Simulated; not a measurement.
## Pa3Tc

Level of theory: DFT, PBEsol, scalar-relativistic, collinear spin; plane waves to 600 eV with PAW datasets, 8×8×8 k-mesh, Gaussian smearing of 0.05 eV. The datasets are the program's generated set soft_2.

```yaml
crystal:
  lattice:
    - [0.00000, 3.46953, 3.46953]
    - [3.46953, 0.00000, 3.46953]
    - [3.46953, 3.46953, 0.00000]
  atoms:
    - { symbol: Pa, position: [0.25000, 0.25000, 0.25000] }
    - { symbol: Pa, position: [0.75000, 0.75000, 0.75000] }
    - { symbol: Pa, position: [0.50000, 0.50000, 0.50000] }
    - { symbol: Tc, position: [0.00000, 0.00000, 0.00000] }
```

The chain of runs began from a structure of the Materials Project database, expanded in volume; all values here are this work's own. Such entries can be computed or ordered models and not known phases.

Magnetic state: non-magnetic, site spin moments none.

The cell is relaxed to zero pressure at this level.

Path: Γ–X–U | K–Γ–L–W–X, with Γ = (0.000, 0.000, 0.000), X = (0.500, 0.000, 0.500), U = (0.625, 0.250, 0.625), K = (0.375, 0.375, 0.750), L = (0.500, 0.500, 0.500), W = (0.500, 0.250, 0.750) in reciprocal vectors of the calculation's cell.

Problem. Is it a metal or an insulator, and if it has a gap, where are the band edges on this path?

Solution. A metal: bands cross the Fermi level.

Bands as a text map, energy in eV from the Fermi level (dashes), each leg drawn with the same width, + spin up, o spin down, # both:
```
  2.86 |#####       ###############################     
  2.57 | ################### ## ##   ###################
  2.29 |## #############################################
  2.00 |##############################   ###############
  1.71 |##################### ###  #####################
  1.43 |#####     ######################### #      ##   
  1.14 |  #########       ####    ###########        ###
  0.86 |## ################## #### ##      #############
  0.57 |  ########## ##### #        #######  #     #####
  0.29 |###  #########################   ##   ##########
  0.00 |-#-#--################-----#--########----######
 -0.29 |### ############# ##  ##### ##   ###############
 -0.57 |## ###      #######  #### ##  ###   ######  ##  
 -0.86 | ## # ####      ## #### ## ##      ##    ### ###
 -1.14 |  #    ####   ###   ##   ## #     #  #   ## ####
 -1.43 |  ## ##   ######## # #     ###  ##  ##### ###   
 -1.71 |    # #   ####   ## #     #  ################   
 -2.00 |     ############ # #         #######    #######
 -2.29 |   ##         #### #       #  # ##        ##    
 -2.57 |              ######        ##### ##     #      
 -2.86 |    ## #######     #         #   # ###### ######
 -3.14 |   ## #       #####         #     ########      
 -3.43 |     ##    ###   ###                ##### ##    
 -3.71 |  #### ####     #  ##      #             ## ####
 -4.00 |   #       #####    ##    #                #    
 -4.29 |###   #####          ######                 ####
 -4.57 |                     #                          
 -4.86 | #                    #  #                      
        Γ      X      UK       Γ       L       W       X
```

Spin–orbit coupling, which matters for such heavy elements, is left out. The starting moments died out; a magnetic state reached from other starts isn't excluded.

The run behind this (4 atoms in its input, 2 SCF iterations) took 32 s (wall time) on 4 threads (processor not recorded). The program was a development build.
